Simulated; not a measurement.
CmAs, relaxed from a wurtzite start to space group P6_3/mmc (read at 0.02 Å)

The computed numbers are results of PBE, scalar-relativistic (collinear spin) in a plane-wave PAW code at 420 eV, 8×8×6 k-mesh, Gaussian smearing of 0.05 eV. The datasets are the program's generated set soft_2.

```
Cm As
1.0
     5.02500    0.00000    0.00000
    -2.51250    4.35177    0.00000
     0.00000    0.00000    5.88658
Cm As
2 2
Direct
  0.66667 0.33333 0.06260
  0.33333 0.66667 0.56260
  0.66667 0.33333 0.56260
  0.33333 0.66667 0.06260
```

The start was a prototype's sites filled with these elements. The Crystallography Open Database lists the compound in space group Fm-3m (rock salt), so this is a trial structure.

The geometry is fixed. Moments are started on Cm in several ways. Signs follow the order of those atoms. q is the propagation vector of an order in a doubled cell, in units of this cell's reciprocal vectors; doubled cells take an equivalent mesh or are counted from a ferromagnetic run in the same cell, unless said otherwise. Energies count from the first row, the state in which the cell was relaxed.

The starts:
- ferromagnetic
- no spin polarisation
- antiferromagnetic in the cell, signs +-
- antiparallel, q = (0, 0, 1/2), signs ++--
- antiparallel, q = (0, 1/2, 0), signs ++--

(1) Which start ends lowest?

Answer:

(1) Lowest: ferromagnetic.

| start | largest typed moment (μB) | ΔE (meV/atom) | gap on the mesh (eV) | P (GPa) | final spin moments (μB) |
| --- | --- | --- | --- | --- | --- |
| ferromagnetic | 7.38 | 0.0 | metal | 0.0 | Cm 6.71; As -0.07 |
| no spin polarisation | 0.00 | 2717.2 | metal | -4.1 | none |
| antiferromagnetic in the cell, signs +- | 7.00 | 6.4 | 0.22 | 0.3 | Cm 6.66, -6.66 |
| antiparallel, q = (0, 0, 1/2), signs ++-- | 7.00 | 5.2 | 0.16 | 0.2 | Cm 6.68, -6.68 |
| antiparallel, q = (0, 1/2, 0), signs ++-- | 7.00 | 2.6 | 0.18 | 0.2 | Cm 6.69, -6.69 |

The next distinct energy lies only 2.6 meV/atom above the lowest at one geometry; relaxing each state, or a finer mesh, could change the order.

The program noted a lower state or an instability beside: antiferromagnetic in the cell, signs +-; antiparallel, q = (0, 0, 1/2), signs ++--. The lower rows of the table may be what it saw.

The row without spin polarisation prices the pairing of the open shell's electrons, not a magnetic ordering energy.

Only orders that fit these small cells were tried, so the real crystal's order may be another.

Hund's first rule gives Cm³⁺ with 7 f electrons 7 unpaired spins, a spin moment of 7 μB; the run has 6.71 μB on Cm (atomic spheres) and 7.16 f electrons on orthogonalised orbitals. The moment is close to the ion's, so in this run the shell is localised and nearly fully polarised.

Without a U the 5f levels of Cm lie too near the Fermi level, so their share of the states there, and what hangs on it, is overstated. Spin–orbit coupling is left out. Site moments are of spin, integrated over atomic spheres.

The open shells may stand above their lowest state.

Time and hardware: 7 of the runs behind this (inputs of 4 to 8 atoms) needed 11 to 97 s of wall time each (median 45 s), on 2 threads of Arm Neoverse V1 (where recorded). For example: PBE single point (5 runs, 4 to 8 atoms), 11 to 97 s each; PBE fixed-volume relaxation (4 atoms), 74 s. Launch command of the longest: `dft run input.yaml --threads 2 --pin off --max-ram 3072MiB --backend cpu --events-out ev --progress --plain --runs-dir out`. Each time covers all that its run computed. Some hosts were shared with other jobs. The program was a development build.
